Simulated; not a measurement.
CeO2 (fluorite, space group No. 225), a = b = c = 5.4642 Å, α = β = γ = 90.00°; the cell used has 3 atoms.

Relaxed with PBE.

Task: Give the optical modes at the zone centre with their infrared and Raman activity from DFPT, plane-wave PAW PBE.

Result: Transverse frequencies, without the LO–TO term; a row sums one degenerate level.

| ω (cm⁻¹) | degeneracy | IR ((D/Å)²/amu) | Raman (Å⁴/amu) | activity | symmetry |
|---|---|---|---|---|---|
| 254 | 3 | 87.99 | 0 | IR | T1u |
| 418 | 3 | 0.00 | 1400 | Raman | T2g |

Task: How high does the top mode go among those that the LO–TO term moves?

Result: 509 cm⁻¹ for q along x.

Space group Fm-3m (fluorite). The PBE relaxation kept the symmetry of its start; phonons on a q-mesh show no instability. The workflow began spin-polarised and lost its moments. The 4f shell is in the valence. No Hubbard U is applied. Spin–orbit coupling is left out wherever it is not named.

Potentials: the later of the program's two PAW sets.
